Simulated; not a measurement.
In PBEsol (plane waves, PAW), PrN in the rock salt structure (Fm-3m) relaxes to a = 4.969 Å. Pr has 6 nearest neighbours from 2.48 Å (octahedral); N has 6 nearest neighbours from 2.48 Å (octahedral).

Electronic character: metallic (no gap). The magnetic state found is ferromagnetic. The net moment is 0.90 μB per atom.

The first step of the workflow began from a Materials Project structure, measured or hypothetical; the Crystallography Open Database files this formula in space group No. 225, but the cells were not matched. Its standing as an ambient phase is unchecked. The cell was relaxed with PBEsol under the symmetry of its start; its stability against distortions is not shown here. The final state is ferromagnetic, chosen from 3 collinear starts compared on coarse meshes (ties went to the first, and starts can fall back to one state), not a proven ground state. The 4f shell is in the valence, and the state reached may lie above the lowest one. No Hubbard U is applied. Scalar-relativistic: spin–orbit coupling is off unless named, which matters more the heavier the elements.

Potentials: the later of the program's two PAW sets.
